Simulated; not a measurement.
hypothetical Sc (diamond)

```xyz
2
Lattice="0.0000 3.2497 3.2497 3.2497 0.0000 3.2497 3.2497 3.2497 0.0000" Properties=species:S:1:pos:R:3 pbc="T T T"
Sc     1.6248     1.6248     1.6248
Sc     0.0000     0.0000     0.0000
```

Computed with PBE (plane waves to 420 eV, PAW, scalar-relativistic). Harmonic phonons by density-functional perturbation theory on a 12×12×12 k mesh, in cm⁻¹ and rounded to 5; i marks imaginary ones, q is in fractions of the reciprocal vectors of the cell shown, and the three acoustic modes at Γ are left out. Sc is run without spin polarisation. Sc was placed on the diamond prototype; in this space group it isn't among the measured cells at hand, so it is a hypothetical phase, unless it forms under other conditions; the measured ambient cells at hand have space group No. 194. Sc was relaxed with its symmetry unable to fall.

Does any mode at Γ, L = (0.5, 0.0, 0.0), X = (0.5, 0.5, 0.0) come out imaginary?

Unstable at this level: the lowest mode is 160i cm⁻¹ at X = (0.5, 0.5, 0.0).

Predict the phonon wavenumbers at Γ, L = (0.5, 0.0, 0.0), X = (0.5, 0.5, 0.0).


| q | wavenumbers (cm⁻¹) |
|---|---|
| Γ | 10 (×3) |
| L = (0.5, 0.0, 0.0) | 145i, 125i (×2), 90, 125 (×2) |
| X = (0.5, 0.5, 0.0) | 160i (×2), 105i (×2), 155 (×2) |
